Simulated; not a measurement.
Ba(MgAs)$_{2}$ (space group P-3m1)

```
Ba(MgAs)2
1.0
    4.41446     0.00000     0.00000
   -2.20723     3.82304     0.00000
    0.00000     0.00000     7.57116
Ba Mg As
1 2 2
Cartesian
  0.00000   0.00000   0.00000
  2.20723   1.27435   2.84585
  0.00000   2.54869   4.72531
  2.20723   1.27435   5.52635
  0.00000   2.54869   2.04481
```

The slice is a (1 -1 0 0) plane (indices of the conventional cell) through the point (0.333, 0.667, 0.624) (fractional), spanned by u = [110] and v = [001] in vectors of this cell: u (4.41 Å) and v (7.57 Å, at 90° to u). It covers one period; positions are fractions (u, v).

The numbers are results of LDA (plane waves to 420 eV, PAW, scalar-relativistic), not measurements. k mesh 9×9×5. These are valence fields of a PAW run, semicore shells included where kept as valence: close to a nucleus they are smooth pseudo fields. Ba(MgAs)2 was relaxed with its symmetry unable to fall. This structure of Ba(MgAs)2 comes from the Materials Project and wasn't matched to a measured cell, so whether it has been observed is unchecked.

Three fields on this plane, each scaled to ten steps between its own extremes (0 low, 9 high; the total valence density on a logarithmic scale, the potential cut 8 eV below its top; x marks points blanked near nuclei; v = 0 in the bottom row):

Map A
```
|xxxxx1466666641xxxx|
|xxxx013445544310xxx|
|xxxx022233332220xxx|
|xx1233221111223321x|
|6676643211112346676|
|9999764210012467999|
|9999986310013689999|
|xxx89975200257998xx|
|xxxx998631136899xxx|
|xxxxx9973113799xxxx|
|xxxxx9974224799xxxx|
|xxxxx9963113699xxxx|
|xxxx998521125899xxx|
|xxxx996310013699xxx|
|xxx99731000013799xx|
|9999741000000147999|
|9997410012210014799|
|8864100134431001468|
|5531001356653100135|
|2110001356653100011|
|0000001245542100000|
|0000000123321000000|
|0000000111111000000|
|0000111111111111000|
|1112222222222222211|
|1123455555555554321|
|0013567777777765310|
|xx0157888888887510x|
|xxxx378988889873xxx|
|xxxx058888888850xxx|
|xxxxx3788888873xxxx|
|xxxxx2677777762xxxx|
```

Map B
```
|xxxxx4799999974xxxx|
|xxxx057999999750xxx|
|xxxx368999999863xxx|
|xx1467888888887641x|
|3456788877778887654|
|4467888776677888764|
|0025788765567887520|
|xxx05787655678750xx|
|xxxx067766667760xxx|
|xxxxx4777667774xxxx|
|xxxxx4788778874xxxx|
|xxxxx4788888874xxxx|
|xxxx058888888850xxx|
|xxxx378888888873xxx|
|xxx26887766778862xx|
|2357887655556788753|
|7888876543345678888|
|9999875321123578999|
|9998764200002467899|
|9998764200002467899|
|9998764200002467899|
|9998765321123567899|
|9998876543345678899|
|9999887665566788999|
|8888988776677889888|
|6778898877778898877|
|3456788877778887654|
|xx1367887667887631x|
|xxxx467876678764xxx|
|xxxx157877778751xxx|
|xxxxx4788888874xxxx|
|xxxxx3789999873xxxx|
```

Map C
```
|xxxxx4444444444xxxx|
|xxxx433333333334xxx|
|xxxx433332233334xxx|
|xx5543322222233455x|
|7765543222222345567|
|8876654322223456678|
|9998764332233467899|
|xxx98654322345689xx|
|xxxx976533335679xxx|
|xxxxx8654334568xxxx|
|xxxxx8654334568xxxx|
|xxxxx8654334568xxxx|
|xxxx986433334689xxx|
|xxxx875432234578xxx|
|xxx87654333345678xx|
|9887654444444456788|
|6665544455554445566|
|5444334566665433444|
|3332234567765432233|
|1111234677776432111|
|0001134577775431100|
|0000124567765421000|
|0000124556655421000|
|0011234455554432110|
|1112334556655433211|
|2223345566665543322|
|3333455667766554333|
|xx4445667777665444x|
|xxxx556677776655xxx|
|xxxx556666666655xxx|
|xxxxx5566666655xxxx|
|xxxxx5555555555xxxx|
```

Assign the maps to these fields: electron localisation function (ELF); valence electron density; electrostatic potential energy of an electron, from the cell's mean.

A is the electron localisation function (ELF); B is the electrostatic potential energy of an electron, from the cell's mean; C is the valence electron density.
